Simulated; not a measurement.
Sb:
```
CELL_PARAMETERS angstrom
      2.16080     1.24754     3.68854
     -2.16080     1.24754     3.68854
      0.00000    -2.49508     3.68854
ATOMIC_POSITIONS crystal
  Sb 0.23566 0.23566 0.23566
  Sb 0.76434 0.76434 0.76434
```

Relaxed with PBEsol. Special points in fractions of this cell's reciprocal vectors: Γ (0.000, 0.000, 0.000); T (0.500, 0.500, 0.500); H2 (0.757, 0.243, 0.500); H0 (0.500, -0.243, 0.243); L (0.500, 0.000, 0.000); S0 (0.371, -0.371, 0.000); S2 (0.629, 0.000, 0.371); F (0.500, 0.000, 0.500).

**Question.** List the band energies nearest the Fermi level at these points for PBEsol in a plane-wave PAW code.

**Answer.** In eV from the Fermi level; about four levels below and three above (degenerate sets whole), none deeper than 8.9 eV; points with the same levels are listed once.

```json
[
 {"k": "Γ", "below": "-4.70 -1.92 -1.77 -1.77", "above": "2.36 2.85 2.85"},
 {"k": "T", "below": "-1.21 -1.21 -0.44", "above": "0.02 0.02 0.97"},
 {"k": "H2", "below": "-4.98 -4.90 -0.54", "above": "0.65 4.70 4.74"},
 {"k": "L", "below": "-1.73 -1.56 -0.27 -0.15", "above": "0.24 0.36 7.86"},
 {"k": "S0", "below": "-5.32 -3.15 -2.87", "above": "2.91 3.40 4.07"},
 {"k": "F", "below": "-7.86 -5.53 -3.72 -3.67", "above": "1.61 5.09 5.51"}
]
```

Space group R-3m (A7 (α-As type)). Symmetry was held in the PBEsol relaxation. The Fermi level of a semimetal is unsure by some 0.05 eV on such meshes. Spin–orbit coupling is left out wherever it is not named.

Potentials: the later of the program's two PAW sets.
